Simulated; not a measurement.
This cell of hypothetical SnO2 (space group P4_2/nmc) is off equilibrium:

```xyz
6
Lattice="3.5578 0.0000 0.0000 0.0000 3.5578 0.0000 0.0000 0.0000 5.4027" Properties=species:S:1:pos:R:3 pbc="T T T"
Sn     0.0000     0.0000     0.0000
Sn     1.7789     1.7789     2.7013
O      0.0000     1.7789     1.0334
O      0.0000     1.7789     3.7347
O      1.7789     0.0000     1.6680
O      1.7789     0.0000     4.3693
```

Computed with PBEsol (plane waves to 420 eV, PAW, scalar-relativistic). k mesh 9×9×6 (Γ-centred), Fermi-Dirac smearing 0.05 eV. Compression counts positive. SnO2 was placed on the given prototype; in this space group it isn't among the measured cells at hand, so it is a hypothetical phase, unless it forms under other conditions; the measured ambient cells at hand have space group No. 136. SnO2 was relaxed with its symmetry unable to fall.

Q: What forces act on the atoms (eV/Å, Cartesian)?

A: 
```csv
atom,Fx,Fy,Fz
Sn1,0.000,0.000,0.000
Sn2,0.000,0.000,0.000
O3,0.000,0.000,-0.364
O4,0.000,0.000,-0.364
O5,0.000,0.000,0.364
O6,0.000,0.000,0.364
```

Q: Give the stress tensor in GPa and the pressure.

A: 
```
  -0.89     0.00     0.00
   0.00    -0.89     0.00
   0.00     0.00    -4.40
```
The pressure, a third of the trace, is -2.06 GPa.

(A displaced cell: forces are minus the slopes of the energy, force constants its curvatures, and phonons follow from these.)
